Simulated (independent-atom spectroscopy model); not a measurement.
CaYbInSe₄: neutron scattering length density

Material: CaYbInSe₄, density 5.006 g/cm³ (from a DFT-relaxed cell). Calculated from tabulated bound coherent scattering lengths (real part) and cross sections, with absorption scaled as 1/v; nuclear scattering only. The compound holds a resonant absorber, so the scattering length and the 1/v rule are uncertain.

Wavelength 2.5 Å.

* Scattering length density: 2.48 × 10⁻⁶ Å⁻²
* Critical q: 0.0112 Å⁻¹
* Absorption coefficient: 1.80 cm⁻¹
* Incoherent coefficient: 0.0275 cm⁻¹
* N × coherent cross section (no crystal structure): 0.263 cm⁻¹
* 1/e length, absorption and incoherent: 5.48 mm
* X-ray scattering length density at Cu Kα (rₑNΣf₁, Henke): 35.0 × 10⁻⁶ Å⁻²
